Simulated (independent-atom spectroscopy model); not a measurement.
# Photoelectron survey of Ba₂CdTe₃

Material: Ba₂CdTe₃, density 5.469 g/cm³ (from a DFT-relaxed cell). Simulated without chemical shifts from Dirac-Slater cross sections, dipole angular factors and TPP-2M paths; analyser transmission is flat. The TPP-2M gap parameter is set to 0, which shortens the paths if the solid is an insulator. Listed are full shells bound by more than 14 eV, with kinetic energy above 150 eV and area above 1 % of the strongest (a doublet is listed only if both partners pass the cuts on binding and kinetic energy, and then whole if its stronger partner passes 1 %); Auger lines and the 2s levels of N, O and F are left out, and shallow levels are bands in real solids.

Input settings:

```yaml
task: "xps"
elements: ["Ba", "Cd", "Te"]
counts: [2, 1, 3]
density: 5.469   # g/cm^3
photon_energy: 1486.7   # eV
source_analyser_angle: 54.7   # deg
valence_electrons: 34
tpp_gap_parameter: 0.0   # eV
```

Conditions: photon energy 1486.7 eV, 54.7° between source and analyser.

Peaks as binding energy (eV) (assignment, relative intensity): 14.8 (Ba 5p3/2, 2.2), 17.0 (Ba 5p1/2, 1.1), 30.3 (Ba 5s, 1.1), 40.4 (Te 4d5/2, 17.1), 41.9 (Te 4d3/2, 11.9), 63.9 (Cd 4p, 5.9), 89.9 (Ba 4d5/2, 18.0), 92.6 (Ba 4d3/2, 12.5), 103.3 (Te 4p, 23.9), 109.8 (Cd 4s, 1.8), 169.4 (Te 4s, 6.7), 178.6 (Ba 4p3/2, 13.5), 192.0 (Ba 4p1/2, 6.5), 253.5 (Ba 4s, 5.3), 405.2 (Cd 3d5/2, 25.2), 411.9 (Cd 3d3/2, 17.3), 573.0 (Te 3d5/2, 100.0), 583.4 (Te 3d3/2, 68.6), 618.4 (Cd 3p3/2, 15.6), 652.6 (Cd 3p1/2, 7.5), 772.0 (Cd 3s, 4.9), 780.5 (Ba 3d5/2, 78.7), 795.7 (Ba 3d3/2, 53.6), 820.8 (Te 3p3/2, 46.1), 870.8 (Te 3p1/2, 20.9), 1006.0 (Te 3s, 12.6), 1063.0 (Ba 3p3/2, 25.8), 1137.0 (Ba 3p1/2, 10.4), 1293.0 (Ba 3s, 5.2).
